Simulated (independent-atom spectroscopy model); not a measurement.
Simulated: angle-resolved photoelectron peak ratio of a uniform film on a substrate, with effective attenuation lengths from TPP-2M inelastic mean free paths (nominal band gaps) corrected for elastic scattering by the single-scattering albedo, Dirac-Hartree-Slater cross sections, magic-angle geometry in the dipole approximation. Angles are from the surface normal. Film WSe₂ (9.19 g/cm³) on GaN (6.15 g/cm³), photon energy 1253.6 eV, peaks W 4d5/2 (film) and Ga 3p3/2 (substrate).

Attenuation lengths: 1.44 nm for the film peak in the film, 1.60 nm for the substrate peak in the film and 1.76 nm in the substrate.

**Question.** The model is R = R∞·[1 − exp(−d/(L_f cos θ))]/exp(−d/(L_s cos θ)), with L_f and L_s the lengths of the film and substrate peaks in the film, and R∞ = 1.249 the ratio of the two bulk signals. How thick is the film?

| emission angle (°) | film/substrate ratio |
| --- | --- |
| 0 | 12.4 |
| 10 | 12.9 |
| 20 | 14.6 |
| 30 | 18.3 |
| 40 | 26.6 |
| 45 | 34.7 |
| 50 | 48.9 |
| 55 | 76.7 |

**Answer.** d = 3.8 nm. At normal emission 1 − exp(−d/L_f) = 0.929 and exp(−d/L_s) = 0.0937, which gives R ≈ 12.4.
